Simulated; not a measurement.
A starting guess for Ru:

```xyz
2
Lattice="2.7000 0.0000 0.0000 -1.3500 2.3383 0.0000 0.0000 0.0000 4.2768" Properties=species:S:1:pos:R:3 pbc="T T T"
Ru     0.0000     1.5588     3.2076
Ru     1.3500     0.7794     1.0692
```

Task: What pressure does plane-wave PAW LDA find here?

Result: -10.5 GPa.

Task: Cell and atoms are relaxed under the start's symmetry. What changes?

Result: The volume shrinks by 3.0 % and the energy changes by -14 meV/atom; space group P6_3/mmc. Structure at the end of this first relaxation, on a 14×14×8 k-mesh:
```xyz
2
Lattice="2.6764 0.0000 0.0000 -1.3382 2.3179 0.0000 0.0000 0.0000 4.2212" Properties=species:S:1:pos:R:3 pbc="T T T"
Ru     0.0000     1.5452     3.1659
Ru     1.3382     0.7726     1.0553
```

Symmetry was held in the LDA relaxation. The run is not spin-polarised.

Potentials: the earlier of the program's two PAW sets. The files were generated under PBE; for other functionals the program regenerates the frozen cores, and for LDA and PBEsol the local potential too.
